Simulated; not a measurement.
Input file for the program:

Input:
```yaml
crystal:
  lattice:
    - [3.9551734575, 0.0, 0.0]
    - [0.0, 3.9551734575, 0.0]
    - [0.0, 0.0, 3.9551734575]
  atoms:
    - { symbol: Ti, position: [0.0, 0.0, 0.0] }
    - { symbol: Al, position: [0.5, 0.5, 0.0] }
    - { symbol: Al, position: [0.0, 0.5, 0.5] }
    - { symbol: Al, position: [0.5, 0.0, 0.5] }
kpoints:
  mp_grid: { grid: [10, 10, 10] }
  band_path:
    path:
      - [[0.0, 0.0, 0.0], [0.0, 0.5, 0.0], [0.5, 0.5, 0.0], [0.0, 0.0, 0.0], [0.5, 0.5, 0.5], [0.0, 0.5, 0.0]]  # Γ-X-M-Γ-R-X
      - [[0.5, 0.5, 0.5], [0.5, 0.5, 0.0]]  # R-M
    npoints: 18
hamiltonian:
  xc: r2scan
  pseudopotentials: { paw: { folder: ./paw }, kind: paw }
scf:
  n_extra_bands: 8
  convergence: { dr2_threshold: 0.0000000001 }
  occupations: { method: gaussian, width: 0.1 }
checkpoint: { write: metal.run }
output:
  forces: true
  stress: true
  eigenvalues: true
  cutoff_correction: 700 eV
  dos:
    e_range: [-15.0, 12.0]
    de: 0.05
    nscf_kmesh: { grid: [16, 16, 16] }
    projected: { site_lists: { cell: [Al, Ti] } }
```

Output (shortened):

```
Pseudopotential: Ti, paw, valence charge 12
Pseudopotential: Al, paw, valence charge 3
Functional definition: r2SCAN
Crystal: 4 atoms, lattice volume = 61.872 Å³
Basis set: ecut = 500 eV, 1575 PW (Γ), exchange–correlation on 120×120×120 points (64 copies of the dense FFT grid, shifted against one another)
Bands: 19, of which v1, the nominal top of the filled ones, is band 11 counted from 1 (10 counted from 0)
Symmetry: 48 space group operations
Space group: Pm-3m (ITA 221), of the structure as read, at distance tolerance 4.0e-5 Å
k-points: 56 of 1000
SCF iter   1: F=—  HF=-4127.268621 eV  |F-HF|=—  |Δ(HF+E_count)|=         —  Δρ=3.45e-2  dr2=7.00e-1  dr2_τ=3.60e-2  ethr=3.10e-3  ⟨swp⟩=5.8  Hψ=5393  notcnv=0
preconditioner: auto → Kerker (q_TF=auto, 2.279 Å⁻¹)
SCF iter   2: F=—  HF=-4127.324606 eV  |F-HF|=—  |Δ(HF+E_count)|=   5.60e-2  Δρ=2.10e-2  dr2=3.52e-1  dr2_τ=2.36e-3  ethr=3.10e-3  ⟨swp⟩=2.0  Hψ=1831  notcnv=0  defer=132
SCF iter   3: F=—  HF=-4127.300363 eV  |F-HF|=—  |Δ(HF+E_count)|=   2.42e-2  Δρ=1.45e-2  dr2=1.40e-1  dr2_τ=8.17e-3  ethr=1.68e-3  ⟨swp⟩=2.2  Hψ=1384  notcnv=0  defer=132
SCF iter   4: F=—  HF=-4127.267784 eV  |F-HF|=—  |Δ(HF+E_count)|=   3.26e-2  Δρ=1.58e-3  dr2=1.10e-3  dr2_τ=1.14e-4  ethr=6.66e-4  ⟨swp⟩=2.8  Hψ=1799  notcnv=0  defer=132
SCF iter   5: F=—  HF=-4127.267881 eV  |F-HF|=—  |Δ(HF+E_count)|=   9.70e-5  Δρ=2.94e-4  dr2=3.97e-5  dr2_τ=5.68e-6  ethr=5.24e-6  ⟨swp⟩=2.4  Hψ=1567  notcnv=0  defer=132
SCF iter   6: F=—  HF=-4127.267883 eV  |F-HF|=—  |Δ(HF+E_count)|=   2.22e-6  Δρ=1.12e-4  dr2=1.19e-5  dr2_τ=2.71e-7  ethr=1.89e-7  ⟨swp⟩=2.0  Hψ=1157  notcnv=0  defer=132
SCF iter   7: F=—  HF=-4127.267885 eV  |F-HF|=—  |Δ(HF+E_count)|=   1.56e-6  Δρ=1.89e-5  dr2=2.85e-7  dr2_τ=1.24e-8  ethr=5.66e-8  ⟨swp⟩=2.1  Hψ=1100  notcnv=0  defer=132
SCF iter   8: F=—  HF=-4127.267882 eV  |F-HF|=—  |Δ(HF+E_count)|=   2.63e-6  Δρ=2.47e-6  dr2=6.90e-9  dr2_τ=2.70e-10  ethr=1.36e-9  ⟨swp⟩=1.8  Hψ=1161  notcnv=0  defer=132
SCF iter  10: F=-4127.267882 eV  HF=-4127.267882 eV  |F-HF|=1.82e-12  |Δ(HF+E_count)|=  6.37e-12  Δρ=6.47e-8  dr2=2.75e-12  dr2_τ=4.48e-14  ethr=1.00e-12  ⟨swp⟩=8.0  Hψ=4146  notcnv=0
SCF 1 converged in 10 iterations: F = -4127.267882 eV  dr2 = 2.75e-12
NSCF: frozen V_eff on 110 k-points
NSCF: frozen V_eff on 165 k-points
SCF converged after 10 iterations
Free energy (F): -4127.267882 eV
Harris-Foulkes:  -4127.267882 eV  (|F-HF|=1.82e-12)
Internal energy: -4127.258159 eV  (E = F + TS)
E sigma→0 (E₀):  -4127.263021 eV
Entropy (-TS):   -0.009723 eV (-2.431 meV/atom)
Estimated correction to a cutoff of 700 eV: -0.004066 eV
Fermi energy:    10.524317 eV
--- Per-component energies (eV) ---
  E_band       = -162.355154
  E_kinetic    = 353.377336
  E_local      = -1238.763761  (includes V_loc(G=0)·N_el)
  E_nonlocal   = 90.096062
  E_hartree    = 533.142598
  E_xc         = -218.815130
  E_vxc        = -256.998646  (∫ρ·V_xc dr)
  E_paw        = -2476.358105  (= ΣΔE_a)
  E_vpaw       = -190.357781  (= ΣTr[D̂ρ^β])
  E_aug_tail   = -0.000022  (compensation charges beyond the density's cutoff)
  E_vtau       = 14.006410  (kinetic-family band-sum trace: ∫τ·v_τ [+ j·A + Jᵃ·Aᵃ] dr)
  E_ewald      = -1169.503356
  E_core_change = -0.433781  (= ΣΔE_core)
  E_smearing   = -0.009723  (= −TS)
  E_closure    =  0.000000  (closes the sum)
  Σ components = -4127.267882   (vs F -4127.267882, Δ=0.00e0)
  [band-id]    e_kinetic+e_local+e_nonlocal+2·e_hartree+e_vxc+e_vpaw+e_augmentation_tail+e_vtau = -162.355207   (vs E_band -162.355154, Δ=-5.25e-5)
--- Forces (eV/Å), atoms counted from 1 ---
  atom   1  Ti     0.00000000     0.00000000     0.00000000
  atom   2  Al     0.00000000     0.00000000     0.00000000
  atom   3  Al     0.00000000     0.00000000     0.00000000
  atom   4  Al     0.00000000     0.00000000     0.00000000
  max |Σ_I F_I| component: 0.0 eV/Å
--- Stress (GPa, compression-positive) ---
       -0.000047       0.000000       0.000000
        0.000000      -0.000047       0.000000
        0.000000       0.000000      -0.000047
  P = ⅓ Tr σ =  0.0000 GPa ( 0.000 kbar)
--- Band table (eV; the first three rows and the last of 56) ---
  k-point 0: bands = ["-48.8539", "-24.1045", "-24.1045", "-24.1045", "-0.9986", "7.2946", "7.2946", "8.1104", "8.1104", "8.1104", "10.6356", "10.6356", "10.6356", "11.1527", "15.0425", "15.0425", "16.5545", "16.5545", "16.5545"]
  k-point 1: bands = ["-48.8538", "-24.1066", "-24.1043", "-24.1043", "-0.8958", "6.4335", "7.3613", "8.1083", "8.1083", "8.6218", "10.6559", "10.6559", "10.6597", "11.6038", "14.7055", "15.1714", "16.3837", "16.3837", "16.5822"]
  k-point 2: bands = ["-48.8536", "-24.1121", "-24.1039", "-24.1039", "-0.5900", "5.1367", "7.5503", "8.0987", "8.0987", "9.2192", "10.7242", "10.7329", "10.7329", "12.4142", "13.9411", "15.6678", "15.6678", "15.6902", "16.6207"]
  k-point 55: bands = ["-48.8514", "-24.1209", "-24.1209", "-24.1209", "5.0838", "5.0997", "5.0997", "5.0997", "6.6272", "6.6272", "6.6272", "10.7221", "11.9677", "11.9677", "13.4589", "13.4589", "13.4589", "22.6323", "22.6323"]
```

Cost: very roughly 21 core-seconds on shared cores.

The workflow started from a Materials Project entry (that database holds measured and hypothetical structures alike); the Crystallography Open Database copy checked does not list it. With Ti and Al taken as one species the cell has the higher symmetry Fm-3m, so it may be an ordered model of a mixed-site phase. Whether it is the stable phase at ambient conditions was not checked. The cell was relaxed with r²SCAN under the symmetry of its start; of distortions, only those at the zone centre were tested. The run is not spin-polarised.

Potentials: the earlier of the program's two PAW sets. The files were generated under PBE; for other functionals the program regenerates the frozen cores, and for LDA and PBEsol the local potential too.

The program is a plane-wave DFT code.
